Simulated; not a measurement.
Is this MgBeS3 stable against decomposition?

Computed with DFT PBE, scalar-relativistic, plane waves, PAW. All cells share a 420 eV cutoff and Γ-centred k meshes spaced at most about 0.3 Å⁻¹ (2π included). No spin polarisation.

The zero of energy is the elements' standard structures at the same level; no fitted shifts are applied.

These are static total energies at zero pressure. The reference form of S is held partly by dispersion forces, which this level lacks.

The competitors are the elements and 8 reference phases of this chemical system (from databases or known types: BeS, MgBe, MgBe13, MgBe3, MgBeS2, MgS, MgS2, MgS3), relaxed at the same level; other known phases may be missing.

The candidate was reached from: a relaxed cell, shaken at random and relaxed again.

Space group P1 (No. 1). a = 3.650 Å, b = 5.212 Å, c = 9.367 Å, α = 88.83°, β = 81.64°, γ = 87.64°
```tsv
atom	site	symmetry	x	y	z
Mg	1a	1	0.1004	0.0777	0.9655
Mg	1a	1	0.2729	0.0910	0.4554
Be	1a	1	0.4342	0.6068	0.2214
Be	1a	1	0.7184	0.5132	0.6968
S	1a	1	0.3757	0.9871	0.1995
S	1a	1	0.6495	0.7514	0.8776
S	1a	1	0.8789	0.4885	0.3496
S	1a	1	0.2276	0.2911	0.6965
S	1a	1	0.7727	0.7635	0.5150
S	1a	1	0.5696	0.4297	0.0227
```

**Question.** Into what would it decompose?

**Answer.** Its formation energy is -0.848 eV/atom. The lowest competing mixture at this composition is this:

```csv
phase,space group,source,share of atoms,ΔE_f (eV/atom)
S,-,element,0.2000,-0.0011
BeS,F-43m (No. 216),COD,0.4000,-1.070
MgS,Fm-3m (No. 225),textbook type,0.4000,-1.444
```

The lowest database cell of S (-0.0011) lies slightly below the reference, hence the non-zero entry.

The mixture lies at -1.006 eV/atom, and the candidate lies 158 meV/atom above it (159 meV/atom from unrounded values). The candidate matches no cell in the subsets of the Crystallography Open Database and the Materials Project at hand. It is metastable at best. Whether it is a true minimum wasn't tested by phonons. It holds S–S pairs (shortest 2.11 Å).
